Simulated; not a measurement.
A starting guess for C:

```
CELL_PARAMETERS angstrom
      0.00000     1.78500     1.78500
      1.78500     0.00000     1.78500
      1.78500     1.78500     0.00000
ATOMIC_POSITIONS crystal
  C  0.50000 0.50000 0.50000
  C  0.75000 0.75000 0.75000
```

Q: What pressure does plane-wave PAW LDA find here?

A: -14.2 GPa.

Q: Cell and atoms are relaxed under the start's symmetry. What changes?

A: The volume shrinks by 3.2 % and the energy changes by -8 meV/atom; space group Fd-3m. Structure at the end of this relaxation, on an 11×11×11 k-mesh:
```
CELL_PARAMETERS angstrom
      0.00000     1.76588     1.76588
      1.76588     0.00000     1.76588
      1.76588     1.76588     0.00000
ATOMIC_POSITIONS crystal
  C  0.50000 0.50000 0.50000
  C  0.75000 0.75000 0.75000
```

The cell was relaxed with LDA under the symmetry of its start.

Potentials: the later of the program's two PAW sets.
